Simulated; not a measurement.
TiP (CsCl type) was relaxed and computed twice (plane waves, PAW), once with PBE and once with PBEsol.

```csv
,run 1,run 2
cell,"a = 3.0757 Å, b = 3.0757 Å, c = 3.0757 Å, α = 90.00°, β = 90.00°, γ = 90.00°","a = 3.039 Å, b = 3.039 Å, c = 3.039 Å, α = 90.00°, β = 90.00°, γ = 90.00°"
ΔH_f (eV/atom),-0.74,-0.83
B₀ by P(V) fit (GPa),139,152
```

Question: Which run used which functional?

Answer: Run 1 is PBE, run 2 is PBEsol.

Constructed cells (a structure type filled with these elements, in neither database checked): TiP, CsCl type. Unstable at this level: TiP, CsCl type with PBEsol. All cells were relaxed under the symmetry of their starts (and spin orders); stability against distortions was not tested throughout. Rows with no word on spin ran without spin polarisation.

Potentials: the earlier of the program's two PAW sets. The files were generated under PBE; for other functionals the program regenerates the frozen cores, and for LDA and PBEsol the local potential too.

The program is a plane-wave DFT code.

Formation energies count from the lowest solids of the elements computed at the same level, not from gases.
